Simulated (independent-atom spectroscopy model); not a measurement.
**X-ray reflectivity of Al / Ru / MgO / GaN**

Model calculation of the specular X-ray reflectivity by Parratt recursion with Névot-Croce roughness and Henke factors; no beam divergence or background; θ is the grazing angle of incidence, not 2θ. Photon energy 8047.8 eV; layers from the top.

| layer | density (g/cm³) | thickness (nm) | roughness of its top (nm) |
| --- | --- | --- | --- |
| Al | 2.69 | 34.3 | 0.95 |
| Ru | 11.35 | 4.69 | 0.3 |
| MgO | 3.49 | 19.5 | 0.18 |
| GaN | 6.15 | substrate | 0.1 |

```
θ (°)  log₁₀ R
 0.07    -0.01
 0.09    -0.01
 0.11    -0.01
 0.13    -0.01
 0.15    -0.01
 0.17    -0.02
 0.19    -0.02
 0.21    -0.03
 0.23    -0.05
 0.25    -0.20
 0.27    -0.25
 0.29    -0.14
 0.31    -0.23
 0.33    -0.26
 0.35    -0.29
 0.37    -0.40
 0.39    -0.56
 0.41    -0.67
 0.43    -0.63
 0.45    -0.53
 0.47    -0.55
 0.49    -0.70
 0.51    -0.93
 0.53    -1.05
 0.55    -1.02
 0.57    -0.97
 0.59    -1.00
 0.61    -1.11
 0.63    -1.22
 0.65    -1.25
 0.67    -1.29
 0.69    -1.41
 0.71    -1.61
 0.73    -1.80
 0.75    -1.85
 0.77    -1.77
 0.79    -1.73
 0.81    -1.80
 0.83    -2.02
 0.85    -2.30
 0.87    -2.49
 0.89    -2.61
 0.91    -2.72
 0.93    -2.80
 0.95    -2.94
 0.97    -3.17
 0.99    -3.27
 1.01    -3.27
 1.03    -3.60
 1.05    -5.54
 1.07    -3.77
 1.09    -3.34
 1.11    -3.31
 1.13    -3.41
 1.15    -3.42
 1.17    -3.39
 1.19    -3.36
 1.21    -3.27
 1.23    -3.16
 1.25    -3.06
```

The reflectivity stays below one half from 0.37° on. Away from its ends the grid shows 6 minima deeper than 0.02 in log₁₀ R, and log₁₀ R is -3.1 at 1.25°. Above the critical angle this step would barely resolve the fastest fringes.
